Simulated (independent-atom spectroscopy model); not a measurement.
**X-ray reflectivity of ZnO / InP**

Calculated: specular X-ray reflectivity by Parratt recursion with Névot-Croce roughness and Henke factors; no beam divergence or background; θ is the grazing angle of incidence, not 2θ. Photon energy 10000 eV; layers from the top.

```
layer  density (g/cm³)  thickness (nm)  roughness of its top (nm)
  ZnO             5.49            1.78                       0.28
  InP             4.81       substrate                       0.59
```

```tsv
θ (°)	log₁₀ R
0.1	-0.03
0.15	-0.05
0.2	-0.10
0.25	-0.54
0.3	-1.21
0.35	-1.60
0.4	-1.89
0.45	-2.12
0.5	-2.32
0.55	-2.50
0.6	-2.65
0.65	-2.79
0.7	-2.93
0.75	-3.05
0.8	-3.16
0.85	-3.27
0.9	-3.38
0.95	-3.48
1	-3.58
1.05	-3.68
1.1	-3.78
1.15	-3.87
1.2	-3.96
1.25	-4.05
1.3	-4.14
1.35	-4.23
1.4	-4.32
1.45	-4.40
1.5	-4.48
1.55	-4.56
1.6	-4.64
1.65	-4.72
1.7	-4.80
1.75	-4.87
1.8	-4.94
1.85	-5.01
1.9	-5.08
1.95	-5.15
2	-5.21
2.05	-5.28
2.1	-5.34
2.15	-5.40
2.2	-5.46
2.25	-5.52
2.3	-5.58
2.35	-5.64
2.4	-5.71
2.45	-5.77
2.5	-5.83
2.55	-5.89
```

The reflectivity stays below one half from 0.25° on. Away from its ends the grid shows no minima deeper than 0.02 in log₁₀ R, and log₁₀ R is -5.9 at 2.55°.
